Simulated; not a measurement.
A starting guess for Pt:

```
CELL_PARAMETERS angstrom
      2.56452     0.00000     0.00000
      0.00000     2.56452     0.00000
      0.00000     0.00000     2.56452
ATOMIC_POSITIONS crystal
  Pt 0.00000 0.00000 0.00000
```

What pressure does DFT-PBE with PAW potentials find here?

15.2 GPa.

Cell and atoms are relaxed under the start's symmetry. What changes?

The volume grows by 7.1 % and the energy changes by -52 meV/atom; space group Pm-3m. Structure at the end of this first relaxation, on a coarse k-mesh:
```
CELL_PARAMETERS angstrom
      2.62349     0.00000     0.00000
      0.00000     2.62349     0.00000
      0.00000     0.00000     2.62349
ATOMIC_POSITIONS crystal
  Pt 0.00000 0.00000 0.00000
```

A made-up cell: these elements were put on the sites of a structure type; neither database checked (COD, Materials Project) lists it. It is not the phase usual at ambient conditions (space group No. 225). The cell was relaxed with PBE under the symmetry of its start; its stability against distortions is not shown here. No spin polarisation was allowed. Scalar-relativistic: spin–orbit coupling is off unless named, which matters more the heavier the elements.

Potentials: the later of the program's two PAW sets.
